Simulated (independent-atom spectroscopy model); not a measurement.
X-ray reflectivity of C / CeO₂ / Rh / Ir / Si

Simulated: specular X-ray reflectivity by Parratt recursion with Névot-Croce roughness and Henke factors; no beam divergence or background; θ is the grazing angle of incidence, not 2θ. Photon energy 8047.8 eV; layers from the top.

```tsv
layer	density (g/cm³)	thickness (nm)	roughness of its top (nm)
C	2.02	9.39	0.2
CeO₂	6.22	30	0.52
Rh	10.75	5.74	0.72
Ir	19.86	19.3	0.98
Si	2.33	substrate	0.59
```

(θ (°), log₁₀ R): (0.070, 0.00), (0.090, 0.00), (0.110, -0.01), (0.130, -0.01), (0.150, -0.01), (0.170, -0.02), (0.190, -0.02), (0.210, -0.03), (0.230, -0.05), (0.250, -0.07), (0.270, -0.12), (0.290, -0.21), (0.310, -0.37), (0.330, -0.68), (0.350, -1.16), (0.370, -1.02), (0.390, -1.04), (0.410, -1.97), (0.430, -1.32), (0.450, -0.81), (0.470, -0.92), (0.490, -1.61), (0.510, -1.14), (0.530, -0.88), (0.550, -1.26), (0.570, -2.46), (0.590, -1.77), (0.610, -1.91), (0.630, -2.06), (0.650, -3.01), (0.670, -1.95), (0.690, -1.98), (0.710, -2.68), (0.730, -4.98), (0.750, -3.20), (0.770, -2.66), (0.790, -2.32), (0.810, -2.05), (0.830, -2.09), (0.850, -2.65)

The reflectivity stays below one half from 0.31° on. Away from its ends the grid shows 6 minima deeper than 0.02 in log₁₀ R, and log₁₀ R is -2.6 at 0.85°. Above the critical angle this step would barely resolve the fastest fringes.
